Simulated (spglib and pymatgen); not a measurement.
## SiSe2 structure problem

Space group Ibam (No. 72); a = 6.7032 Å, b = 9.4852 Å, c = 5.8940 Å, α = β = γ = 90.00°

```tsv
atom	site	symmetry	x	y	z
Si	4a	222	0.0000	0.0000	0.2500
Se	8j	..m	0.1893	0.1264	0.0000
```

**Question.** List the strongest reflections for neutron radiation (λ = 1.5401 Å).

**Answer.** Simulated powder pattern, neutron, λ = 1.5401 Å (kinematic, ideal powder, no thermal factors, coherent scattering alone; the 30 strongest lines at most, above 1 %, up to 2θ = 90°):

| 2θ (°) | I/Imax (%) | hkl |
|---|---|---|
| 16.17 | 44 | (110) |
| 27.53 | 100 | (121) |
| 30.29 | 13 | (002) |
| 32.10 | 21 | (211) |
| 37.90 | 8.7 | (040) |
| 40.72 | 27 | (202) |
| 42.13 | 12 | (231) |
| 44.08 | 14 | (132) |
| 46.88 | 21 | (240) |
| 49.27 | 32 | (042) |
| 49.92 | 17 | (330) |
| 52.15 | 32 | (123) |
| 52.21 | 30 | (312) |
| 54.97 | 8.2 | (213) |
| 57.94 | 8.1 | (251) |
| 57.97 | 16 | (411) |
| 62.29 | 24 | (161) |
| 63.01 | 11 | (004) |
| 64.35 | 10 | (350) |
| 64.85 | 12 | (431) |
| 70.91 | 9.9 | (510) |
| 75.09 | 11 | (413) |
| 77.64 | 11 | (451) |
| 78.94 | 18 | (163) |
| 81.00 | 7.9 | (080) |
| 81.27 | 9.4 | (433) |
| 82.11 | 19 | (244) |
| 84.40 | 16 | (334) |
| 85.13 | 17 | (532) |
| 86.14 | 16 | (125) |

Coordinates from mp-1179443 of the Materials Project (computed, not measured). By spglib and pymatgen, symprec 0.01 Å.
